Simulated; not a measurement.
Starting cell, TiC (rock salt):

```xyz
4
Lattice="0.0000 4.3329 4.3329 2.1665 0.0000 2.1665 2.1665 2.1665 0.0000" Properties=species:S:1:pos:R:3 pbc="T T T"
Ti     0.0000     0.0000     0.0000
Ti     2.1665     4.3329     2.1665
C      2.1665     2.1665     2.1665
C      2.1665     4.3329     4.3329
```

The atoms are displaced by Q × the pattern below (from a DFPT mode at L = (0.5, 0.0, 0.0), largest move 1; Q in Å), at fixed cell. (q is in reciprocal vectors of the primitive cell; the cell shown is doubled to hold the pattern.)

```json
[
 {"atom": "C3", "x": "-0.577", "y": "0.577", "z": "0.577"},
 {"atom": "C4", "x": "0.577", "y": "-0.577", "z": "-0.577"}
]
```

Atoms not listed stay in place.

Method: PBE (plane waves to 420 eV, PAW, scalar-relativistic). k mesh 9×18×18 (Γ-centred), Fermi-Dirac smearing 0.05 eV. E stands for the smeared free energy. With partly filled bands, energies and forces of such displacements shift with the k mesh and the smearing. The relaxation of TiC began in Pnma and ended in this group. TiC is run without spin polarisation. TiC was relaxed with its symmetry unable to fall. The zero of ΔE is the undisplaced structure. The last digit holds for this mesh only.

```csv
Q (Å),ΔE (meV/cell)
-0.180,727.0
-0.150,506.8
-0.120,withheld
-0.090,183.5
-0.060,81.7
-0.030,20.4
0.000,0.0
0.030,20.4
0.060,81.7
0.090,183.5
0.120,withheld
0.150,506.8
0.180,727.0
```

Problem. Fit an even polynomial form (powers 2, 4) to the given rows and predict ΔE at Q = -0.120.

Solution. Least squares on the 11 given rows: ΔE = (22720)·Q² + (-8800)·Q⁴, in meV/cell with Q in Å; root-mean-square residual 0.06 meV/cell. At -0.120 the fit gives 325.3 meV/cell; the calculation gives 325.4 meV/cell, so the interpolation is off by -0.1 (-0.0 %). The quadratic term alone would give 327.2 meV/cell.

(For displaced atoms, the force is minus the slope of the energy, and its curvature is a force constant, which sets phonon frequencies.)
